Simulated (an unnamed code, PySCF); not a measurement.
# What different calculations give for AsF2 (SMILES F[As]F, multiplicity 2)

**Molecular properties.** Dipole moment: 2.35 D (CAM-B3LYP/def2-TZVPD, PySCF) [1]. Dipole moment: 2.03 D (PBE/def2-TZVPD, PySCF) [1]. Dipole moment: 2.22 D (PBE0/def2-TZVPD, PySCF) [1]. Mean static polarisability: 29.9 bohr³ (CAM-B3LYP/def2-TZVPD, PySCF) [1]. Mean static polarisability: 31.8 bohr³ (PBE/def2-TZVPD, PySCF) [1]. Mean static polarisability: 30.1 bohr³ (PBE0/def2-TZVPD, PySCF) [1]. Atomisation energy: 207.0 kcal/mol (CCSD(T)/CBS(cc-pVQZ,cc-pV5Z) + [CCSDT(Q) - CCSD(T)]/cc-pVTZ, the unnamed code) [2].

[1] gas phase, geometry B3LYP-D3(BJ)/def2-TZVP. [2] electronic, to ground-state atoms. No spin-orbit coupling.

Each value carries the errors of the level beside it; levels differ from row to row.
